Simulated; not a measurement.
# How far is this ZrC2 from the hull?

Theory: DFT PBE, scalar-relativistic, plane waves, PAW. All cells share a 420 eV cutoff and Γ-centred k meshes spaced at most about 0.3 Å⁻¹ (about 0.25 or finer for metals, 2π included). No spin polarisation.

Energies over the elements count from the elements' standard structures at the same level, with no fitted energy shifts.

Temperature and zero-point effects are left out. The reference form of C is held partly by dispersion forces, which this level lacks.

The competitors are the elements and 2 reference phases of this chemical system (from databases or known types: Zr10C9, ZrC), relaxed at the same level; other known phases may be missing.

The candidate was reached from: a relaxed cell, shaken at random and relaxed again.

```
Zr C
1.0
     1.35765   -3.48659    0.00000
     1.35765    3.48659    0.00000
     0.00000    0.00000    3.10448
Zr C
1 2
Direct
  0.00000 0.00000 0.50000
  0.69990 0.30010 0.00000
  0.30010 0.69990 0.00000
```

Question: Where does it stand against these competitors?

Answer: Not stable. Its formation energy is 0.182 eV/atom. The lowest competing mixture at this composition is this:

| phase | space group | source | share of atoms | ΔE_f (eV/atom) |
| --- | --- | --- | --- | --- |
| C | - | element | 0.3333 | -0.0002 |
| ZrC | Fm-3m (No. 225) | textbook type | 0.6667 | -0.858 |

The lowest database cell of C (-0.0002) lies slightly below the reference, hence the non-zero entry.

The mixture lies at -0.572 eV/atom, and the candidate lies 0.75 eV/atom above it. The candidate matches no cell in the subsets of the Crystallography Open Database and the Materials Project at hand. The margin is far too high for a likely synthesis. It holds C–C chains (shortest 1.53 Å).
